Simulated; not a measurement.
# How far is this ZnSn2N2 from the hull?

Computed with an electronic-structure code, DFT PBE, scalar-relativistic, plane waves, PAW. Settings: cutoff 420 eV, Γ-centred meshes spaced at most about 0.3 Å⁻¹, and about 0.25 Å⁻¹ or finer for metals (2π included), Gaussian smearing. No spin polarisation.

Formation energies are uncorrected and refer to the elements' standard structures at the same level (N₂ as a molecule). The references include grey tin.

All energies are static (0 K, no zero-point motion).

The competitors are the elements and 8 reference phases of this chemical system (from databases or known types: Zn2Sn, Zn2SnN2, Zn3N2, Zn3Sn, Zn3SnN, ZnSn2N2, ZnSn3, ZnSnN2), relaxed at the same level; other known phases may be missing.

The candidate was reached from: random cell.

```cif
data_structure
_symmetry_space_group_name_H-M 'I4/mmm'
_symmetry_Int_Tables_number 139
_cell_length_a 4.5016
_cell_length_b 4.5016
_cell_length_c 8.5857
_cell_angle_alpha 90.000
_cell_angle_beta 90.000
_cell_angle_gamma 90.000
_cell_volume 173.98
loop_
_atom_site_label
_atom_site_type_symbol
_atom_site_symmetry_multiplicity
_atom_site_Wyckoff_symbol
_atom_site_fract_x
_atom_site_fract_y
_atom_site_fract_z
_atom_site_occupancy
Zn1 Zn 2 b 0.50000 0.50000 0.00000 1
Sn1 Sn 4 d 0.00000 0.50000 0.25000 1
N1 N 4 c 0.00000 0.50000 0.00000 1
```

Question: Where does it stand against these competitors?

Answer: Not stable. Its formation energy is 0.934 eV/atom. The lowest competing mixture at this composition is this:

```csv
phase,space group,source,share of atoms,ΔE_f (eV/atom)
Zn,-,element,0.2000,-0.0039
Sn,-,element,0.4000,0.000
N₂ gas,-,element,0.4000,0.000
```

The lowest database cell of Zn (-0.0039) lies slightly below the reference, hence the non-zero entry.

The mixture lies at -0.001 eV/atom, and the candidate lies 0.94 eV/atom above it (0.93 eV/atom from unrounded values). The candidate matches no cell in the subsets of the Crystallography Open Database and the Materials Project at hand. Such a cell could exist only far from equilibrium.
